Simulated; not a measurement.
A hypothetical polymorph of GeS, relaxed from an MnP-type start (space group Pnma, No. 62; Ge on 4c, S on 4c; not the known GeS structure, which has the same space group), at seven volumes, HSE06 in a plane-wave PAW code, shape and atoms relaxed at each. One row is withheld.

```tsv
V (Å³/atom)	P (GPa)	gap on the k-mesh (eV)
19.506	2.49	0.82
20.149	1.37	0.94
20.792	?	?
21.436	-0.01	1.24
22.079	-0.38	1.43
22.722	-0.61	1.60
23.365	-0.75	1.73
```

Question: Fit the shown pressures and predict the withheld one.

Answer: P = (3/2)B₀(x^(7/2) − x^(5/2))[1 + (3/4)(B′ − 4)(x − 1)] with x = (V₀/V)^(2/3). Least squares on the six rows gives V₀ = 21.431 Å³/atom, B₀ = 15.6 GPa, B′ = 12.26. At V = 20.792, x = 1.0204 and P = 0.57 GPa. The run itself gave 0.57 GPa.

Question: Do the same for the gap.

Answer: A parabola in y = ln(V/V₀) gives E_g = 1.25 + (5.2)y + (5)y² eV; at y = -0.0303 that is 1.10 eV. The run gave 1.07 eV.

The HSE06 relaxation kept the symmetry of its start. The volume grew by 54 % from the MnP-type starting cell, over a PBEsol relaxation and then the HSE06 one. Spin–orbit coupling is left out wherever it is not named.

Potentials: the later of the program's two PAW sets.
